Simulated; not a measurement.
TePb (rock salt, Fm-3m) at seven volumes, DFT-LDA with PAW potentials, scaled uniformly. One row is withheld.

```json
[
 {"V (Å³/atom)": "29.545", "P (GPa)": "5.71", "gap on the k-mesh (eV)": "0.33"},
 {"V (Å³/atom)": "30.519", "P (GPa)": "3.48", "gap on the k-mesh (eV)": "0.42"},
 {"V (Å³/atom)": "31.493", "P (GPa)": "1.59", "gap on the k-mesh (eV)": "0.50"},
 {"V (Å³/atom)": "32.467", "P (GPa)": "0.00", "gap on the k-mesh (eV)": "0.57"},
 {"V (Å³/atom)": "33.441", "P (GPa)": "-1.35", "gap on the k-mesh (eV)": "0.63"},
 {"V (Å³/atom)": "34.415", "P (GPa)": "?", "gap on the k-mesh (eV)": "?"},
 {"V (Å³/atom)": "35.389", "P (GPa)": "-3.46", "gap on the k-mesh (eV)": "0.74"}
]
```

Q: Fit the shown pressures and predict the withheld one.

A: P = (3/2)B₀(x^(7/2) − x^(5/2))[1 + (3/4)(B′ − 4)(x − 1)] with x = (V₀/V)^(2/3). Least squares on the six rows gives V₀ = 32.466 Å³/atom, B₀ = 48.8 GPa, B′ = 4.56. At V = 34.415, x = 0.9619 and P = -2.49 GPa. The run itself gave -2.49 GPa.

Q: Do the same for the gap.

A: A parabola in y = ln(V/V₀) gives E_g = 0.57 + (2.2)y + (-3)y² eV; at y = 0.0583 that is 0.69 eV. The run gave 0.69 eV.

The LDA relaxation kept the symmetry of its start; of distortions, only those at the zone centre were tested. Spin–orbit coupling is left out wherever it is not named.

Potentials: the later of the program's two PAW sets.
